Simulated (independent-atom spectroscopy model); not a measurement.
**SrCaZnSi₂O₇: microprobe k-ratios**

Material: SrCaZnSi₂O₇, density 3.643 g/cm³ (from a DFT-relaxed cell). k-ratios are calculated against notional pure-element standards by Monte Carlo with 8000 tracks; absorption is included, secondary fluorescence is not, and H to Be give no line. Absorption of lines under 1 keV comes from tables that are poor there, so their k-ratios are uncertain by tens of per cent; lines near an edge of the matrix are ill-defined too.

Input settings:

```yaml
task: "epma"
elements: ["Sr", "Ca", "Zn", "Si", "O"]
counts: [1, 1, 1, 2, 7]
density: 3.643   # g/cm^3
beam_energy: 20.0   # keV
take_off_angle: 52.5   # deg
```

Beam 20 keV at normal incidence, take-off angle 52.5°.

```tsv
line	mass share (%)	k-ratio	k / mass fraction	escaping fraction	mean depth (nm)
Sr Lα	24.3	0.185	0.76	0.67	790
Ca Kα	11.1	0.102	0.92	0.87	730
Zn Kα	18.1	0.161	0.89	0.99	560
Si Kα	15.6	0.117	0.75	0.64	800
O Kα	31.0	0.0871	0.28	0.15	860
```

Run: 0.95 s of CPU time on 1 thread of Intel(R) Xeon(R) Processor @ 2.60GHz (shared host), peak memory 0.87 GiB. The time includes the standards where they had not yet been cached.
